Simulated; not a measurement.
According to PBE+D3(BJ) (plane waves, PAW), Si₂MoN₄ in the hexagonal phase (P6_3/mmc; Mo on 2c, N on 4f, Si on 4f, N on 4e) relaxes to a = 2.892 Å, c = 20.666 Å. Mo has 6 nearest neighbours from 2.08 Å (trigonal prismatic); Si has 4 nearest neighbours from 1.74 Å (tetrahedral); N on 4e has 3 nearest neighbours from 1.75 Å (trigonal pyramidal). Its formation energy from the elements is -0.97 eV/atom, with no fitted shifts.

The Kohn–Sham gap is 1.72 eV (indirect). The valence maximum lies at Γ and the conduction minimum at H (2 equivalent valleys). Gap from PBE+D3(BJ) with spin–orbit coupling: 1.72 eV. The hole mass is 1.2, 1.2, 1.3 mₑ (principal values). The magnetic state found is non-magnetic (starting moments vanished).

The start of the workflow was typed in or built on a structure type; neither database checked (COD, Materials Project) lists it. Its standing as an ambient phase is unchecked. Symmetry was held in the PBE+D3(BJ) relaxation; its stability against distortions is not shown here. The workflow began spin-polarised and lost its moments. The references are the lowest solids computed at this level, not always the standard phases (solids in place of the gases). Scalar-relativistic: spin–orbit coupling is off unless named, which matters more the heavier the elements.

Potentials: the earlier of the program's two PAW sets.
